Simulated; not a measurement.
# Energy ranking of LaNbO structures

All numbers below come from DFT PBE, scalar-relativistic, plane waves, PAW. All cells share a 420 eV cutoff and Γ-centred k meshes spaced at most about 0.3 Å⁻¹ (about 0.25 or finer for metals, 2π included). No spin polarisation.

Energies over the elements count from the elements' standard structures at the same level (O₂ as a molecule), with no fitted energy shifts.

All energies are static (0 K, no zero-point motion). Larger cells and other orderings weren't all tried, so the list isn't exhaustive. A magnetic state wasn't ruled out in cells without spin, among them P4/nmm, P-3m1, P6_3mc, P-6m2, P4mm and others.

Invented guesses were relaxed alike, and ends that match in structure were merged. ΔE counts from the first row. Coordination counts O atoms around La and Nb (those within 1.25 times the shortest such distance or 1.15 times the sum of covalent radii, 1.27 where that leaves under three; the shortest distance is added where it exceeds 1.18 times the sum of covalent radii). The ends were matched against large subsets of the Crystallography Open Database and the Materials Project, so a missing match doesn't prove that a structure is unreported.

```
#          reached from  type and space group  atoms  Å³/atom           coordination  ΔE (meV/atom)  gap on mesh (eV)  in databases
1   NbCrN type (P4/nmm)      P4/nmm (No. 129)      6     18.2             La 5, Nb 1              0              0.00      no match
2    NbSeS type (P-3m1)       P-3m1 (No. 164)      6     24.7  La 3, Nb 1 from 3.7 Å            472              0.00      no match
3  NdAgSn type (P6_3mc)      P6_3mc (No. 186)      6     17.8             La 3, Nb 3            554              0.00      no match
4   HoZnSi type (P-6m2)       P-6m2 (No. 187)      3     21.0  La 6 from 3.6 Å, Nb 3            893              0.00      no match
5           random cell         P4mm (No. 99)      3     17.4             La 4, Nb 4           1038              0.00      no match
6           random cell      P4/mmm (No. 123)      3     24.6  La 4, Nb 8 from 4.1 Å           1250              0.00      no match
```

The lowest: Space group P4/nmm (No. 129), tetragonal, a = 3.610 Å, c = 8.387 Å. La is surrounded by 4 O at 2.55 Å, 1 O at 2.71 Å, 5 Nb at 3.41–3.42 Å and 8 La at 3.61–3.72 Å; Nb has 1 O at 2.27 Å, 4 Nb at 2.79 Å and 5 La at 3.41–3.42 Å; O is surrounded by 1 Nb at 2.27 Å, 4 La at 2.55 Å and 1 La at 2.71 Å. Its energy over the elements is −1.72 eV/atom. It lies below the elements, which doesn't yet make it stable against other compounds or structures. An observed structure of this formula, if there is one, may be missing.

```
La Nb O
1.0
     3.60957    0.00000    0.00000
     0.00000    3.60957    0.00000
     0.00000    0.00000    8.38655
La Nb O
2 2 2
Direct
  0.00000 0.50000 0.66143
  0.50000 0.00000 0.33857
  0.00000 0.50000 0.06745
  0.50000 0.00000 0.93255
  0.00000 0.50000 0.33791
  0.50000 0.00000 0.66209
```

The second: Space group P-3m1 (No. 164), trigonal, a = 3.692 Å, c = 12.559 Å. La is surrounded by 3 O at 2.27 Å, 3 Nb at 3.58 Å and 6 La at 3.69 Å; around Nb lie 3 Nb at 2.68 Å and 3 La at 3.58 Å; around O lie 3 La at 2.27 Å. Counting O atoms around La and Nb, the first has La 5, Nb 1 and the second has La 3, Nb 1 from 3.7 Å. Cells relaxed within their symmetry can be saddle points. Some types were kept out of the candidates beforehand, so the set may lack a known form.
